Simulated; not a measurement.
C (P6_3/mmc), relaxed with PBE (plane waves, PAW): a = b = 4.4569 Å, c = 2.5299 Å, α = β = 90.00°, γ = 120.00°.

| Property | Value |
|---|---|
| gap (eV) | 2.27 |
| B₀ by P(V) fit (GPa) | 315 |
| electron conductivity mass (mₑ) | 0.20 |

The same phase is relaxed and computed with PBEsol in the same code. What are the cell and these values now?

a = 4.436 Å, b = 4.436 Å, c = 2.519 Å, α = 90.00°, β = 90.00°, γ = 120.00°.

- gap (eV) = 2.24
- B₀ by P(V) fit (GPa) = 326
- electron conductivity mass (mₑ) = 0.20

Built on a structure type that need not be the filed one of that space group: C, P6_3/mmc (C on 6h). Not the usual ambient phase: C, P6_3/mmc (C on 6h). All cells were relaxed under the symmetry of their starts (and spin orders); stability against distortions was not tested throughout.

Potentials: the earlier of the program's two PAW sets. The files were generated under PBE; for other functionals the program regenerates the frozen cores, and for LDA and PBEsol the local potential too.

The program is a plane-wave DFT code.
